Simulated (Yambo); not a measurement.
SrO2 (space group I4/mmm, No. 139) under isotropic strain of -1.5 % on all lattice vectors; a = 4.073 Å, b = 4.073 Å, c = 4.073 Å, α = 129.75°, β = 129.75°, γ = 73.81°. With the G0W0 scissor the direct gap on the mesh is 5.01 eV. Axes are Cartesian, with cell vectors (Å) (-1.73, 1.73, 3.26), (1.73, -1.73, 3.26), (1.73, 1.73, -3.26).

Q: Can the lowest exciton of this BSE run be trusted, and with what binding energy? (Yambo, PBEsol bands; 10×10×10 mesh, 2 valence and 3 conduction bands, static screening with 25 bands and a 4 Ry block, scissor 2.28 eV, Tamm-Dancoff.)

A: The mesh holds a bound state, but the numbers are provisional. These are vertical excitations (zero momentum). The lowest state lies at 3.56 eV (weak for light along x, 2 states within 2 meV), the direct quasiparticle gap on this mesh at 5.01 eV. Its binding energy, counted from that gap, is 1.45 eV; it spreads over about 780 k points of the mesh. Convergence with the mesh was not shown. The scissor comes from a G0W0 run whose convergence isn't established. 

Geometry strained from the cell relaxed with PBEsol, atoms relaxed again.
